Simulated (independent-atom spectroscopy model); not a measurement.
k-ratios are calculated against notional pure-element standards by Monte Carlo with 8000 tracks; absorption is included, secondary fluorescence is not, and H to Be give no line.

Q: At 25 keV and take-off angle 40° a compound of density 9.309 g/cm³ gives the k-ratios Sr Lα 0.0944, Bi Mα 0.512, Pd Lα 0.183. It holds only these elements. What is its simplest formula?

A: The composition follows by iterating the matrix correction: SrBi₂Pd₂, with mass fractions Sr 12.2 %, Bi 58.2 %, Pd 29.6 %. The matrix corrections, mass fraction over k-ratio, are Sr 1.29, Bi 1.14, Pd 1.62; the escaping fractions of the generated X-rays are Sr 0.44, Bi 0.56, Pd 0.43.

Run: 0.76 s of CPU time on 1 thread of Intel(R) Xeon(R) Processor @ 2.60GHz (shared host), peak memory 0.87 GiB. The time includes the standards where they had not yet been cached.
